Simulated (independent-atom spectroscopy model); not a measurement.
Simulated ion backscattering from a thin film (Rutherford cross sections with L'Ecuyer screening, mean atomic weights, no energy loss or resonances); ideal resolution, and atoms about as light as the ion give no peak. Conditions: 2 MeV ⁴He ions, scattering angle 170°.

Q: Which composition gives this spectrum?

| energy (keV) | relative intensity |
| --- | --- |
| 1131 | 22.6 |
| 1403 | 26.1 |
| 1557 | 100.0 |

In this model the signal per atom, relative to the largest, is 0.226 for the peak at 1131, 0.521 for the peak at 1403, 1.00 for the peak at 1557.

A. ScSi₂Cu₂
B. Sc₃Si₄Cu₄
C. Sc₂Si₂Cu
D. ScSiCu

A: A. Assignments: 1131 Si, 1403 Sc, 1557 Cu. Intensity over signal per atom gives Si 22.6/0.226 ≈ 100, Sc 26.1/0.521 ≈ 50, Cu 100.0/1.00 ≈ 100, in the ratio 2 : 1 : 2.
